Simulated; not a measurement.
The relaxed structure here is a generated cell of BAs: the first start was made by placing the elements on the sites of a structure type, and the end was not matched to a known phase here, so it may be hypothetical. Known forms of BAs include space group No. 216.

A relaxed structure of BAs. Space group P4/mmm (No. 123). Level of theory: PBEsol (plane waves to 420 eV, PAW, scalar-relativistic).

```xyz
4
Lattice="3.0467 0.0000 0.0000 0.0000 3.0467 0.0000 0.0000 0.0000 5.5165" Properties=species:S:1:pos:R:3 pbc="T T T"
B      0.0000     0.0000     1.9053
B      0.0000     0.0000     3.6112
As     1.5233     1.5233     1.2355
As     1.5233     1.5233     4.2810
```

```yaml
volume_per_atom: 12.80 Å³
band_gap: no gap (metallic)
Density of states at the Fermi level: about 0.28 states/eV/atom (0.05 eV Fermi–Dirac broadening, 15×15×9 k-mesh)
shortest_distances: B–B 1.71 Å; As–B 2.26 Å; As–As 2.47 Å
k-mesh: 15×15×9
```

Band energies at high-symmetry points (eV from the Fermi level; labels of this space group; no spin-orbit coupling), from −5 eV up to 1.4 eV:

| point | energies |
|---|---|
| Γ | -2.12 -2.12 -0.63 0.39 0.39 1.21 |
| X | -4.30 1.19 |
| M | -4.61 -4.61 -3.41 -2.64 -1.22 |
| Z | -4.39 -1.64 -1.64 -0.56 -0.56 1.25 |
| R | -2.67 -2.62 -0.26 1.28 |
| A | -3.49 -0.19 0.00 |

No spin polarisation in the result.

The run could not lose the symmetry of its start, so the end can be a saddle point.

It was reached from a disturbed copy of a P4/mmm (No. 123) cell, against which it lies -0.35 eV/atom.
